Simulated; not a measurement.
GaAs (zinc blende, space group No. 216) under volume change, DFT-PBE with PAW potentials, scaled uniformly.

```
V (Å³/atom)  E − E(relaxed) (meV/atom)  P (GPa)  gap on the k-mesh (eV)
-----------  -------------------------  -------  ----------------------
21.563                            43.8     7.19                    0.87
22.274                             ___      ___                     ___
22.985                             4.3     2.00                    0.39
23.695                             0.0     0.00                    0.16
24.406                             ___      ___                     ___
25.117                            14.1    -3.02                    0.00
25.828                            30.2    -4.21                    0.00
```

Fill in the missing entries.


- 24.406, E − E(relaxed) (meV/atom): 3.8
- 24.406, P (GPa): -1.59
- 24.406, gap on the k-mesh (eV): 0.00
- 22.274, E − E(relaxed) (meV/atom): 18.3
- 22.274, P (GPa): 4.37
- 22.274, gap on the k-mesh (eV): 0.62

What does a third-order Birch–Murnaghan fit give for V₀, B₀ and B′?

V₀ = 23.71 Å³/atom, B₀ = 60.2 GPa, B′ = 4.8.

Space group F-43m (zinc blende). Symmetry was held in the PBE relaxation; phonons on a q-mesh show no instability. Scalar-relativistic: spin–orbit coupling is off unless named, which matters more the heavier the elements.

Potentials: the later of the program's two PAW sets.
